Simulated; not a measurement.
Input:

CsCl:
```yaml
crystal:
  lattice:
    - [0.00000, 3.36838, 3.36838]
    - [3.36838, 0.00000, 3.36838]
    - [3.36838, 3.36838, 0.00000]
  atoms:
    - { symbol: Cs, position: [0.00000, 0.00000, 0.00000] }
    - { symbol: Cl, position: [0.50000, 0.50000, 0.50000] }
```

This is the LDA-relaxed structure.

Question: All from LDA in a plane-wave PAW code, unless another level is named. Give the electron effective mass.

Answer: 0.37 mₑ (isotropic).

Question: And the smallest direct gap on the standard path?

Answer: 4.88 eV.

Question: What about the conduction-band minimum?

Answer: at Γ.

Question: And the weight of the valence-edge state by species (Voronoi cells)?

Answer: Cl 86 %, Cs 14 %.

Question: And the valence-band maximum?

Answer: at X.

Question: Next, the weight of the conduction-edge state by species (Voronoi cells)?

Answer: Cs 50 %, Cl 50 %.

Space group Fm-3m (rock salt). The workflow started from a Materials Project entry (that database holds measured and hypothetical structures alike); the Crystallography Open Database files this formula in space group No. 225, but the cells were not matched. It is not the phase usual at ambient conditions (space group No. 221). Symmetry was held in the LDA relaxation; its stability against distortions is not shown here. Scalar-relativistic: spin–orbit coupling is off unless named, which matters more the heavier the elements.

Potentials: the later of the program's two PAW sets.
